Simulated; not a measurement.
Input and command of a calculation (plane waves; scalar-relativistic PAW potentials unless the input names others):

```yaml
crystal:
  lattice:
    - [8.6641305131, 0.0, 0.0]
    - [0.0, 4.1795690318, 0.0]
    - [0.0, 0.0, 4.1795690318]
  atoms:
    - { symbol: Cs, position: [-0.0295716294, 0.0, 0.0] }
    - { symbol: Cs, position: [0.5295716294, 0.0, 0.0] }
    - { symbol: H, position: [0.75, 0.5, 0.5] }
basis:
  ecutwfc: 420
kpoints:
  mp_grid: { grid: [4, 8, 8] }
hamiltonian:
  xc: pbe
scf:
  occupations: { method: fermi_dirac, width: 0.3 }
  n_extra_bands: 0
  max_iter: 50
output:
  forces: true
  eigenvalues: true
  stress: true
```

```bash
dft run input.yaml --threads 2 --pin off --max-ram 5120MiB --backend cpu --events-out ev --progress --plain --runs-dir out
```

Task: What will the program do with this input?

Result: The program refuses it, because of too few bands (scf.n_extra_bands: not typed → 0). Also changed, but not at fault: scf.occupations: {"method": "gaussian", "width": 0.1} → {"method": "fermi_dirac", "width": 0.3}. With the sound run's settings it is accepted.

Abridged log:
```
Error: inconsistent input (scf.n_extra_bands, scf.occupations.method): n_bands = 10 leaves no empty band above the 10 bands per channel that the deck's 19 electrons occupy, and the occupations search for the Fermi level (a smearing at a finite width, or tetrahedra): a level found among occupied bands alone can fill a metal as an insulator; raise scf.n_extra_bands until at least 11 bands are solved (omitted, it auto-derives to 16) (see scf.n_extra_bands in the input reference)
```